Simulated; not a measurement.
An input:

Input:
```yaml
crystal:
  lattice:
    - [-1.6735081228, 1.6735081228, 5.7137365762]
    - [1.6735081228, -1.6735081228, 5.7137365762]
    - [1.6735081228, 1.6735081228, -5.7137365762]
  atoms:
    - { symbol: Nb, position: [0.0000404521, 0.0000404521, 0.0] }
    - { symbol: Nb, position: [0.7500404521, 0.2500404521, 0.5] }
    - { symbol: P, position: [0.5825895479, 0.5825895479, 0.0] }
    - { symbol: P, position: [0.3325895479, 0.8325895479, 0.5] }
kpoints:
  mp_grid: { grid: [17, 17, 17] }
  band_path:
    path:
      - [[0.0, 0.0, 0.0], [0.0, 0.0, 0.5], [0.25, 0.25, 0.25], [0.0, 0.5, 0.0], [0.0, 0.0, 0.0], [0.5, 0.5, -0.5], [0.2714464409, 0.7285535591, -0.2714464409]]  # Γ-X-P-N-Γ-M-S
      - [[-0.2714464409, 0.2714464409, 0.2714464409], [0.0, 0.0, 0.0]]  # S_0-Γ
      - [[0.0, 0.0, 0.5], [-0.0428928818, 0.0428928818, 0.5]]  # X-R
      - [[0.5, 0.5, -0.0428928818], [0.5, 0.5, -0.5]]  # G-M
    npoints: 12
basis: { xc_grid: 2 }
hamiltonian:
  xc: pbe
  pseudopotentials: { paw: { folder: ./paw }, kind: paw }
scf:
  n_extra_bands: 8
  convergence: { dr2_threshold: 0.0000000001 }
  occupations: { method: gaussian, width: 0.05 }
checkpoint: { write: metal.run }
output:
  forces: true
  stress: true
  eigenvalues: true
  cutoff_correction: 700 eV
  dos:
    e_range: [-15.0, 12.0]
    de: 0.05
    nscf_kmesh: { grid: [26, 26, 26] }
    projected: { site_lists: { cell: [Nb, P] } }
```

### Question
How many symmetry operations and irreducible k-points will the run report?

### Answer
8 operations, 405 of 4913 k-points.

### Question
With a cutoff of 420 eV, how many plane waves at Γ?

### Answer
1231.

It took about 2.4 core-minutes (a rough figure) on shared server cores.

Space group I4_1md. The cell was relaxed with PBE under the symmetry of its start. The run is not spin-polarised. A small band overlap can be real or an error of a semilocal functional.

Potentials: the earlier of the program's two PAW sets.

The program is a plane-wave DFT code.
